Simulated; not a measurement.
# Calculated with an electronic-structure code: LuSi₂Pt₂, vacancy hop by nudged elastic band

Run with:

```bash
dft run input.yaml --threads 4 --pin off --max-ram 8192MiB --backend cpu --events-out ev --progress --plain --runs-dir out
```

input.yaml:

```yaml
crystal:
  lattice:
    - [0.0, 8.14995, -4.1e-07]
    - [8.14995, 0.0, -4.1e-07]
    - [2.03748725, 2.03748725, -4.94480821]
  atoms:
    - { symbol: Si, position: [0.18323311, 0.18560501, 0.26015946] }
    - { symbol: Si, position: [0.31633134, 0.31146068, 0.73248918] }
    - { symbol: Lu, position: [0.0025455, -0.00227372, -0.00307485] }
    - { symbol: Pt, position: [0.37683212, 0.12629977, 0.49415757] }
    - { symbol: Pt, position: [0.12561251, 0.37342561, 0.49553998] }
    - { symbol: Si, position: [0.18352217, 0.68528722, 0.25486285] }
    - { symbol: Si, position: [0.31123493, 0.81570381, 0.73990607] }
    - { symbol: Lu, position: [-0.00290295, 0.50299643, 0.00317005] }
    - { symbol: Pt, position: [0.37498605, 0.62432292, 0.49389059] }
    - { symbol: Pt, position: [0.124675, 0.87348283, 0.50275357] }
    - { symbol: Si, position: [0.81627449, 0.31578181, 0.73674137] }
    - { symbol: Lu, position: [0.50175855, -0.00206615, -0.00490008] }
    - { symbol: Pt, position: [0.87542775, 0.12635399, 0.5024977] }
    - { symbol: Pt, position: [0.62378254, 0.37272811, 0.49997711] }
    - { symbol: Si, position: [0.68311095, 0.68515784, 0.26049512] }
    - { symbol: Si, position: [0.81671288, 0.8129212, 0.74223744] }
    - { symbol: Lu, position: [0.50113626, 0.49626833, 0.00221146] }
    - { symbol: Pt, position: [0.87465212, 0.62002413, 0.50379081] }
    - { symbol: Pt, position: [0.63004695, 0.87269988, 0.50115667] }
kpoints:
  mp_grid: { grid: [2, 2, 3] }
magnetization:
  spin_polarized: false
scf:
  occupations: { method: fermi_dirac, width: 0.05 }
hamiltonian:
  pseudopotentials: { kind: paw }
  xc: pbe
basis:
  ecutwfc: 420
neb:
  images: 5
  relax_end_points: true
  climbing: true
  f_tol: 0.05
  max_iterations: 40
  order_check: false
  final_atoms:
    - { symbol: Si, position: [0.18323311, 0.18560501, 0.26015946] }
    - { symbol: Si, position: [0.31633134, 0.31146068, 0.73248918] }
    - { symbol: Lu, position: [0.0025455, -0.00227372, -0.00307485] }
    - { symbol: Pt, position: [0.37683212, 0.12629977, 0.49415757] }
    - { symbol: Pt, position: [0.12561251, 0.37342561, 0.49553998] }
    - { symbol: Si, position: [0.18352217, 0.68528722, 0.25486285] }
    - { symbol: Si, position: [0.31123493, 0.81570381, 0.73990607] }
    - { symbol: Lu, position: [-0.00290295, 0.50299643, 0.00317005] }
    - { symbol: Pt, position: [0.37498605, 0.62432292, 0.49389059] }
    - { symbol: Pt, position: [0.124675, 0.87348283, 0.50275357] }
    - { symbol: Si, position: [0.68488116, 0.18459323, 1.26666136] }
    - { symbol: Lu, position: [0.50175855, -0.00206615, -0.00490008] }
    - { symbol: Pt, position: [0.87542775, 0.12635399, 0.5024977] }
    - { symbol: Pt, position: [0.62378254, 0.37272811, 0.49997711] }
    - { symbol: Si, position: [0.68311095, 0.68515784, 0.26049512] }
    - { symbol: Si, position: [0.81671288, 0.8129212, 0.74223744] }
    - { symbol: Lu, position: [0.50113626, 0.49626833, 0.00221146] }
    - { symbol: Pt, position: [0.87465212, 0.62002413, 0.50379081] }
    - { symbol: Pt, position: [0.63004695, 0.87269988, 0.50115667] }
```

Origin of the cell: a database entry, scaled a little.

The cell is 2×2×1 cells of LuSi2Pt2 with one Si taken out; atom 11 (Si) hops into the empty site, 2.62 Å away before the end points are relaxed. All atoms were shaken by about 0.02 Å first.

Output (shortened):

```
Warning: neb: disabling space-group detection — the band's intermediate images generally break the endpoint symmetry, so no spatial operation reduces the k-mesh or symmetrises the density, ex […]
Pseudopotentials: kind: paw
Pseudopotential: Si, paw, valence charge 4, recommended cutoff 420 eV (normal), Si.paw
Pseudopotential: Lu, paw, valence charge 25, recommended cutoff 420 eV (normal), Lu.paw
Pseudopotential: Pt, paw, valence charge 18, recommended cutoff 420 eV (normal), Pt.paw
Functional definition: PBE
  exchange = pbe_x(kappa = kappa, mu = beta*pi^2/3)
  correlation = pbe_c(beta = beta)
parallel-image band execution: 4 concurrent image workers
NEB image 0
Crystal: 19 atoms, lattice volume = 328.442 Å³
Basis set: ecut = 420 eV, 6435 PW (Γ), exchange–correlation on 120×120×80 points (8 copies of the dense FFT grid, shifted against one another)
[… 9 lines left out …]
Initial density: superposition of atomic densities (neutral atoms: chi_scale 0, normalization atom), corrected by the library's trained network
Functional: x = pbe(κ = 0.804, μ = 0.219515), c = pbe(β = 0.066725)
SCF iter   1: F=—  HF=-163579.919683 eV  Δρ=3.67e-3  dr2=4.53e-2  defer=3
SCF iter   2: F=—  HF=-163579.895764 eV  Δρ=2.11e-3  dr2=1.65e-2  defer=120
SCF iter   3: F=—  HF=-163579.897483 eV  Δρ=9.90e-4  dr2=3.96e-3  defer=120
[… 4 lines left out …]
SCF iter   8: F=—  HF=-163579.894999 eV  Δρ=1.41e-5  dr2=9.41e-7  defer=136
SCF iter   9: F=—  HF=-163579.894999 eV  Δρ=6.64e-6  dr2=2.64e-7  defer=136
SCF iter  10: F=-163579.894999 eV  HF=-163579.894999 eV  Δρ=2.45e-6  dr2=3.25e-8
NEB iter   1: max|band force component| = 3.433e-1 eV/Å  barrier→ = 0.6432 eV  barrier← = 0.6432 eV  CI = image 3  Δτ_max = 0.0641 Å  (81 SCF iters)
NEB iter   2: max|band force component| = 2.308e-1 eV/Å  barrier→ = 0.6251 eV  barrier← = 0.6251 eV  CI = image 3  Δτ_max = 0.0302 Å  (50 SCF iters)
NEB iter   3: max|band force component| = 5.140e-2 eV/Å  barrier→ = 0.6127 eV  barrier← = 0.6127 eV  CI = image 3  Δτ_max = 0.0082 Å  (42 SCF iters)
NEB iter   4: max|band force component| = 1.429e-2 eV/Å  barrier→ = 0.6123 eV  barrier← = 0.6124 eV  CI = image 3  Δτ_max = 0.0000 Å  (32 SCF iters)
--- NEB band (7 images, 4 band iterations, 205 SCF iterations, 114 more in tests of the images' electronic states and relaxations of end points) ---
  forward barrier  = 0.612341 eV
  backward barrier = 0.612396 eV
  lagrangian_above_aufbau_ev (what the smearing adds, to first order; not taken off the barriers): saddle image -0.042788 eV, end points -0.045996 and -0.046130 eV
  climbing image's point = of an order that was not read
  energies are F+E_penalty+E_count in eV, relative to image 0
  image     s (Å)  Δ vs image 0  max|band force component| (eV/Å)
      0    0.0000      0.000000                                 —
      1    0.3319      0.140840                          9.002e-3
      2    0.6636      0.464419                          9.315e-3
  *   3    0.9952      0.612341                          1.429e-2
      4    1.3263      0.464820                          9.577e-3
      5    1.6575      0.141703                          8.999e-3
      6    1.9889     -0.000055                                 —
```

The converged band:

```json
{"image": "0", "path over all atoms (Å)": "0.00", "ΔF (eV)": "0.000", "Si x": "4.02", "y": "8.11", "z (Å)": "-3.94"}
{"image": "1", "path over all atoms (Å)": "0.33", "ΔF (eV)": "0.141", "Si x": "4.06", "y": "8.14", "z (Å)": "-4.25"}
{"image": "2", "path over all atoms (Å)": "0.66", "ΔF (eV)": "0.464", "Si x": "4.07", "y": "8.15", "z (Å)": "-4.60"}
{"image": "3", "path over all atoms (Å)": "1.00", "ΔF (eV)": "0.612", "Si x": "4.07", "y": "8.15", "z (Å)": "-4.94"}
{"image": "4", "path over all atoms (Å)": "1.33", "ΔF (eV)": "0.465", "Si x": "4.06", "y": "8.15", "z (Å)": "-5.28"}
{"image": "5", "path over all atoms (Å)": "1.66", "ΔF (eV)": "0.142", "Si x": "4.07", "y": "8.16", "z (Å)": "-5.63"}
{"image": "6", "path over all atoms (Å)": "1.99", "ΔF (eV)": "0.000", "Si x": "4.11", "y": "8.19", "z (Å)": "-5.94"}
```

Highest image (3), forces in eV/Å:

```xyz
19
Lattice="0.000 8.150 0.000 8.150 0.000 0.000 2.037 2.037 -4.945" Properties=species:S:1:pos:R:3:forces:R:3 pbc="T T T" image=3
Si    2.047    2.017   -1.151    0.003   -0.001   -0.010
Si    4.046    4.095   -3.785   -0.003    0.001    0.010
Lu   -0.023    0.012    0.004    0.001   -0.002    0.000
Pt    2.029    4.127   -2.409   -0.001    0.002    0.001
Pt    4.063    1.984   -2.527    0.000   -0.002   -0.001
Si    6.098    2.033   -1.133    0.002    0.002   -0.014
Si    8.144    4.079   -3.804   -0.002   -0.002    0.014
Lu    4.085    0.020   -0.019    0.000    0.000   -0.002
Pt    6.087    4.090   -2.468    0.002   -0.002    0.000
Pt    8.155    2.022   -2.468   -0.002    0.002    0.000
Si    4.065    8.150   -4.940    0.000    0.000    0.000
Lu   -0.030    4.055    0.028    0.000    0.000    0.002
Pt    2.076    8.101   -2.467   -0.001    0.001    0.000
Pt    4.016    6.161   -2.468    0.001   -0.001    0.000
Si    6.082    6.131   -1.151   -0.001    0.003   -0.010
Si    8.160    8.130   -3.785    0.001   -0.003    0.010
Lu    4.077    4.062    0.004   -0.002    0.002    0.000
Pt    6.049    8.147   -2.527   -0.002    0.000   -0.001
Pt    8.192    6.114   -2.409    0.002   -0.001    0.001
```

Barrier of this path: 0.61 eV forwards, 0.61 eV backwards, after 4 band iterations.

Caveats: no moments, though an odd count or open d shells may carry them; no spin-orbit coupling, though heavy elements are present; the k mesh is coarse if the cell is a metal; a small cell with a neutral vacancy and no spin, whose shape can make like sites unlike; the cell is held at a rescaled volume, and strain moves barriers; the hop was drawn among near neighbours and need not be the easiest path; few images and a loose tolerance, and neither the top nor the ends were tested for their order.

Time: 9.5 min on 4 threads of Arm Neoverse V2, on a shared host, peak memory 2.9 GiB, from the program's own first density.
